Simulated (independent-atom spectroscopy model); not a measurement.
Calculated for a thin film: kinematic factor at the mean atomic weight, Rutherford cross section in the laboratory frame with L'Ecuyer screening, area = atoms × cross section. Energy loss, isotope splitting and nuclear resonances are left out, resolution is ideal, and atoms about as light as the ion give no peak. Conditions: 2 MeV ⁴He ions, scattering angle 165°.

Task: Which composition gives this spectrum?

```csv
energy (keV),relative intensity
1281,71.1
1683,100.0
```

In this model the signal per atom, relative to the largest, is 0.178 for the peak at 1281, 1.00 for the peak at 1683.

A. Zr₂Cl₃
B. ZrCl₄
C. ZrCl
D. ZrCl₂

Result: B. Assignments: 1281 Cl, 1683 Zr. Intensity over signal per atom gives Cl 71.1/0.178 ≈ 400, Zr 100.0/1.00 ≈ 100, in the ratio 4 : 1.
